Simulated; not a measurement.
hypothetical PdGe (rock salt)

```yaml
crystal:
  lattice:
    - [0.00000, 2.58298, 2.58298]
    - [2.58298, 0.00000, 2.58298]
    - [2.58298, 2.58298, 0.00000]
  atoms:
    - { symbol: Ge, position: [0.00000, 0.00000, 0.00000] }
    - { symbol: Pd, position: [0.50000, 0.50000, 0.50000] }
```

The slice is a {100} plane (indices of the conventional cell) through the point (0.500, 0.500, 0.500) (fractional), spanned by u = [100] and v = [0 1 -1] in vectors of this cell: u (3.65 Å) and v (3.65 Å, at 90° to u). It covers one period; positions are fractions (u, v).

The numbers are results of r2SCAN (plane waves to 500 eV, PAW, scalar-relativistic), not measurements. k mesh 16×16×16. Inside the PAW spheres the values are not all-electron values, and peaks at nuclei hang on which shells count as valence. PdGe is run without spin polarisation. PdGe was placed on the rocksalt prototype; in this space group it isn't among the measured cells at hand, so it is a hypothetical phase, unless it forms under other conditions; the measured ambient cells at hand have space group No. 62. PdGe was relaxed with its symmetry unable to fall.

**Question.** What is the valence density on the shortest Ge–Pd line in this plane (2.58 Å), at its minimum between the atoms?

**Answer.** 0.37 e/Å³.

**Question.** What is the ELF at the density minimum of the shortest Ge–Pd line in this plane (2.58 Å)?

**Answer.** 0.4.

**Question.** Predict the map of the valence electron density on the slice.

**Answer.** 
```
v \ u  0.00  0.10  0.20  0.30  0.40  0.50  0.60  0.70  0.80  0.90
-----  ----  ----  ----  ----  ----  ----  ----  ----  ----  ----
0.90    1.0   0.9   0.2  -0.4  -0.7  -0.8  -0.7  -0.4   0.2   0.9
0.80    0.5   0.2  -0.2  -0.5  -0.5  -0.5  -0.5  -0.5  -0.2   0.2
0.70   -0.3  -0.4  -0.5  -0.4  -0.2   0.0  -0.2  -0.4  -0.5  -0.4
0.60   -0.8  -0.7  -0.5  -0.2   0.6   1.1   0.6  -0.2  -0.5  -0.7
0.50   -0.9  -0.8  -0.5   0.0   1.1   1.8   1.1   0.0  -0.5  -0.8
0.40   -0.8  -0.7  -0.5  -0.2   0.6   1.1   0.6  -0.2  -0.5  -0.7
0.30   -0.3  -0.4  -0.5  -0.4  -0.2   0.0  -0.2  -0.4  -0.5  -0.4
0.20    0.5   0.2  -0.2  -0.5  -0.5  -0.5  -0.5  -0.5  -0.2   0.2
0.10    1.0   0.9   0.2  -0.4  -0.7  -0.8  -0.7  -0.4   0.2   0.9
0.00    1.1   1.0   0.5  -0.3  -0.8  -0.9  -0.8  -0.3   0.5   1.0
```

Values: log₁₀ of the valence density in e/Å³. The scale is logarithmic, as a density can span decades between atoms and voids.
